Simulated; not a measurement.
PtC (zinc blende, F-43m) under volume change, plane-wave PAW PBEsol, scaled uniformly.

```json
[
 {"V (Å³/atom)": "11.578", "E − E(relaxed) (meV/atom)": "[?]", "P (GPa)": "[?]"},
 {"V (Å³/atom)": "11.960", "E − E(relaxed) (meV/atom)": "38.8", "P (GPa)": "17.29"},
 {"V (Å³/atom)": "12.342", "E − E(relaxed) (meV/atom)": "9.1", "P (GPa)": "7.90"},
 {"V (Å³/atom)": "12.724", "E − E(relaxed) (meV/atom)": "0.0", "P (GPa)": "-0.01"},
 {"V (Å³/atom)": "13.105", "E − E(relaxed) (meV/atom)": "8.2", "P (GPa)": "-6.69"},
 {"V (Å³/atom)": "13.487", "E − E(relaxed) (meV/atom)": "[?]", "P (GPa)": "[?]"},
 {"V (Å³/atom)": "13.869", "E − E(relaxed) (meV/atom)": "66.1", "P (GPa)": "-17.03"}
]
```

Q: Some entries are withheld; supply them.

A: 
- 11.578, E − E(relaxed) (meV/atom): 92.9
- 11.578, P (GPa): 28.45
- 13.487, E − E(relaxed) (meV/atom): 31.0
- 13.487, P (GPa): -12.31

Q: What does a third-order Birch–Murnaghan fit give for V₀, B₀ and B′?

A: V₀ = 12.72 Å³/atom, B₀ = 242 GPa, B′ = 4.7.

The start of the workflow was typed in or built on a structure type; neither database checked (COD, Materials Project) lists it. Its standing as an ambient phase is unchecked. Symmetry was held in the PBEsol relaxation; its stability against distortions is not shown here. The run is not spin-polarised. Its formation energy is positive at this level, so the cell may be metastable or incomplete. Spin–orbit coupling is left out wherever it is not named.

Potentials: the earlier of the program's two PAW sets. The files were generated under PBE; for other functionals the program regenerates the frozen cores, and for LDA and PBEsol the local potential too.
